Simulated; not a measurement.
SrGa2 in space group P6/mmm (No. 191; Sr on 1a, Ga on 2d), DFT-PBE with PAW potentials, all energies at zero smearing, with the estimated change up to a 700 eV cutoff added, with one set of potentials and settings (totals compare only within such a set). Cell of 3 atoms (1 Sr, 2 Ga): -11111.772 eV.

```csv
element,reference phase,E (eV/atom)
Sr,"C2/m, 3 atoms in the cell",-3544.2201
Ga,"Cmce, 4 atoms in the cell",-3783.0209
```

Formation energy per atom, worked out: (-11111.772 − 1×(-3544.2201) − 2×(-3783.0209))/3 = -0.503 eV/atom (-49 kJ per mol of atoms), at 0 K, without zero-point energy or fitted corrections.

The first step of the workflow began from a Materials Project structure, measured or hypothetical; the Crystallography Open Database copy checked does not list it. Its standing as an ambient phase is unchecked. The PBE relaxation kept the symmetry of its start; its stability against distortions is not shown here. The references are the lowest solids computed at this level, not always the standard phases.

Potentials: the later of the program's two PAW sets.
